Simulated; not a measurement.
MgO (rock salt, space group No. 225) under volume change, LDA (plane waves, PAW), scaled uniformly.

```csv
V (Å³/atom),E − E(relaxed) (meV/atom),P (GPa),gap on the k-mesh (eV)
8.185,46.0,19.76,6.05
8.454,19.3,12.11,5.69
8.724,4.5,5.57,5.35
8.994,0.0,-0.02,5.03
9.264,4.2,-4.82,4.74
9.534,15.8,-8.92,4.46
9.804,33.9,-12.44,4.20
```

**Question.** What does a third-order Birch–Murnaghan fit give for V₀, B₀ and B′?

**Answer.** V₀ = 8.99 Å³/atom, B₀ = 172 GPa, B′ = 4.2.

**Question.** How does the gap respond to pressure near equilibrium?

**Answer.** dE_g/d ln V ≈ -10.2 eV, so dE_g/dP = −(dE_g/d ln V)/B₀ ≈ 59 meV/GPa (for the gap sampled on this mesh).

Space group Fm-3m (rock salt). The LDA relaxation started from a hypothetical trigonal cell of the HgO type (space group No. 152) and ended in rock salt, with a volume change of -42 %. Phonons of the rock-salt cell on a q-mesh show no instability.

Potentials: the later of the program's two PAW sets.
